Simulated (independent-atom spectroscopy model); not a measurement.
## X-ray reflectivity of ZrN / InP

Simulated: specular X-ray reflectivity by Parratt recursion with Névot-Croce roughness and Henke factors; no beam divergence or background; θ is the grazing angle of incidence, not 2θ. Photon energy 10000 eV; layers from the top.

| layer | density (g/cm³) | thickness (nm) | roughness of its top (nm) |
| --- | --- | --- | --- |
| ZrN | 6.36 | 32.3 | 0.22 |
| InP | 4.81 | substrate | 0.99 |

```csv
θ (°),log₁₀ R
0.07,-0.01
0.09,-0.01
0.11,-0.01
0.13,-0.02
0.15,-0.02
0.17,-0.02
0.19,-0.03
0.21,-0.03
0.23,-0.04
0.25,-0.06
0.27,-0.12
0.29,-0.57
0.31,-0.79
0.33,-0.94
0.35,-1.45
0.37,-1.38
0.39,-1.36
0.41,-1.64
0.43,-1.95
0.45,-1.86
0.47,-1.81
0.49,-1.98
0.51,-2.27
0.53,-2.32
0.55,-2.22
0.57,-2.24
0.59,-2.42
0.61,-2.63
0.63,-2.63
0.65,-2.55
0.67,-2.58
0.69,-2.74
0.71,-2.91
0.73,-2.91
0.75,-2.85
0.77,-2.87
0.79,-3.00
0.81,-3.14
0.83,-3.16
0.85,-3.11
0.87,-3.12
0.89,-3.22
0.91,-3.33
0.93,-3.38
0.95,-3.35
0.97,-3.35
0.99,-3.41
1.01,-3.51
1.03,-3.57
1.05,-3.57
```

The reflectivity stays below one half from 0.29° on. Away from its ends the grid shows 7 minima deeper than 0.02 in log₁₀ R, and log₁₀ R is -3.6 at 1.05°.
